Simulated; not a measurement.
HfGe2N4:
```
CELL_PARAMETERS angstrom
      3.16488     0.00000     0.00000
     -1.58244     2.74087     0.00000
      0.00000     0.00000    41.00000
ATOMIC_POSITIONS crystal
  N  0.33333 0.66667 0.41154
  Ge 0.66667 0.33333 0.42561
  N  0.66667 0.33333 0.47141
  Hf 0.00000 0.00000 0.50000
  N  0.33333 0.66667 0.52859
  Ge 0.33333 0.66667 0.57439
  N  0.66667 0.33333 0.58846
```
The layer is periodic in x and y and isolated along z.

Relaxed with PBE. Special points in fractions of this cell's reciprocal vectors: Γ (0.000, 0.000, 0.000); M (0.500, 0.000, 0.000); K (0.333, 0.333, 0.000).

Q: List the band energies nearest the valence-band maximum at these points for PBE in a plane-wave PAW code.

A: In eV from the valence-band maximum; about four levels below and three above (degenerate sets whole), none deeper than 8.9 eV; points with the same levels are listed once.

```json
[
 {"k": "Γ", "below": "-2.04 -0.96 0.00 0.00", "above": "1.18 1.83 3.84 3.84"},
 {"k": "M", "below": "-2.41 -1.52 -0.67 -0.63", "above": "1.37 3.13 3.79"},
 {"k": "K", "below": "-3.14 -1.26 -1.15 -1.15", "above": "4.08 4.46 4.46"}
]
```

Space group P-3m1 (MA2Z4 (octahedral core, outer Z over the far inner Z)-type). The layer was typed in or built on a layer type; whether it exists free-standing was not checked. Symmetry was held in the PBE relaxation; its stability against distortions is not shown here. The run is not spin-polarised. Spin–orbit coupling is left out wherever it is not named.

Potentials: the later of the program's two PAW sets.
